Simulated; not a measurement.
TaN:
```xyz
2
Lattice="0.0000 2.1738 2.1738 2.1738 0.0000 2.1738 2.1738 2.1738 0.0000" Properties=species:S:1:pos:R:3 pbc="T T T"
Ta     2.1738     2.1738     2.1738
N      0.0000     0.0000     0.0000
```

Relaxed with LDA. Special points in fractions of this cell's reciprocal vectors: Γ (0.000, 0.000, 0.000); X (0.500, 0.000, 0.500); U (0.625, 0.250, 0.625); K (0.375, 0.375, 0.750); L (0.500, 0.500, 0.500); W (0.500, 0.250, 0.750).

Task: List the band energies nearest the Fermi level at these points for plane-wave PAW LDA.

Result: In eV from the Fermi level; about four levels below and three above (degenerate sets whole), none deeper than 8.9 eV; … stands for higher levels left out; points with the same levels are listed once.

| k | below | above |
|---|---|---|
| Γ | -3.89 -3.89 -3.89 -2.21 -2.21 -2.21 | 0.03 0.03 … |
| X | -6.62 -5.69 -4.66 -4.66 | 2.19 3.75 3.75 |
| U | -7.84 -6.83 -6.32 -2.31 | 2.59 2.69 4.92 |
| L | -7.81 -7.81 | 2.00 2.00 2.11 |
| W | -6.85 -6.85 -0.19 -0.19 | 3.77 4.41 … |

Space group Fm-3m (rock salt). This is a known high-temperature phase of the composition, computed here at zero pressure and temperature. Symmetry was held in the LDA relaxation; its stability against distortions is not shown here. The run is not spin-polarised. Spin–orbit coupling is left out wherever it is not named.

Potentials: the earlier of the program's two PAW sets. The files were generated under PBE; for other functionals the program regenerates the frozen cores, and for LDA and PBEsol the local potential too.
